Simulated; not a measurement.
**B3C4: balancing the decomposition**

The calculation used an electronic-structure code, DFT PBE, scalar-relativistic, plane waves, PAW. All cells share a 420 eV cutoff and Γ-centred k meshes spaced about 0.3 Å⁻¹ or finer (0.25 for metals, 2π included). No spin polarisation.

Energies over the elements count from the elements' standard structures at the same level, with no fitted energy shifts.

These are static total energies at zero pressure. Weakly bound directions are ill-defined at this level, which has no dispersion term (B3C4 R-3m). The reference form of C is held partly by dispersion forces, which this level lacks.

A trial structure of B3C4 (reached from: a cell proposed by chemical analogy; relaxed: space group R-3m (No. 166), a = 2.621 Å, c = 57.455 Å) has a formation energy of 0.303 eV/atom. At its composition the lowest mixture among the elements and 3 reference phases computed alike (others may be missing) consists of these:

| phase | source | ΔE_f (eV/atom) |
| --- | --- | --- |
| C (solid) | element | 0.000 |
| B4C (Cm) | Materials Project | -0.100 |

Q: Write the balanced decomposition and find its energy per atom, per formula unit and per mole of formula units.

A: Balancing B and C gives 4 B3C4 → 13 C + 3 B4C. The left side holds 28 atoms, and the products take 13/28 (C) and 15/28 (B4C) of them. The mixture therefore lies at 13/28 × (0.000) + 15/28 × (-0.100) = -0.054 eV/atom. The reaction energy is -0.054 − (0.303) = -0.357 eV/atom. Times 7 atoms that is -2.499 eV per B3C4, and times 96.485 it is -241 kJ per mole of B3C4. Decomposition is downhill, so the trial structure is unstable against this mixture.
